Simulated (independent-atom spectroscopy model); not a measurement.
# X-ray reflectivity of GaP / CuO / HfO₂ / PbS / SrTiO₃

Calculated: specular X-ray reflectivity by Parratt recursion with Névot-Croce roughness and Henke factors; no beam divergence or background; θ is the grazing angle of incidence, not 2θ. Photon energy 8047.8 eV; layers from the top.

| layer | density (g/cm³) | thickness (nm) | roughness of its top (nm) |
| --- | --- | --- | --- |
| GaP | 3.87 | 3.85 | 0.16 |
| CuO | 6.01 | 23.6 | 0.39 |
| HfO₂ | 9.23 | 3.87 | 0.31 |
| PbS | 7.02 | 5.71 | 0.63 |
| SrTiO₃ | 5.12 | substrate | 0.6 |

```
θ (°)  log₁₀ R
 0.08    -0.01
 0.11    -0.01
 0.14    -0.01
 0.17    -0.01
  0.2    -0.02
 0.23    -0.02
 0.26    -0.03
 0.29    -0.04
 0.32    -0.07
 0.35    -0.56
 0.38    -0.62
 0.41    -1.02
 0.44    -2.08
 0.47    -1.36
  0.5    -1.64
 0.53    -2.61
 0.56    -2.44
 0.59    -2.18
 0.62    -2.42
 0.65    -3.04
 0.68    -2.66
 0.71    -2.37
 0.74    -2.56
 0.77    -3.47
  0.8    -3.07
 0.83    -2.58
 0.86    -2.63
 0.89    -3.20
 0.92    -3.91
 0.95    -3.10
 0.98    -2.96
 1.01    -3.09
 1.04    -3.26
 1.07    -3.35
  1.1    -3.46
 1.13    -3.45
 1.16    -3.28
 1.19    -3.25
 1.22    -3.46
 1.25    -3.83
```

The reflectivity stays below one half from 0.35° on. Away from its ends the grid shows 6 minima deeper than 0.02 in log₁₀ R, and log₁₀ R is -3.8 at 1.25°. Above the critical angle this step would barely resolve the fastest fringes.
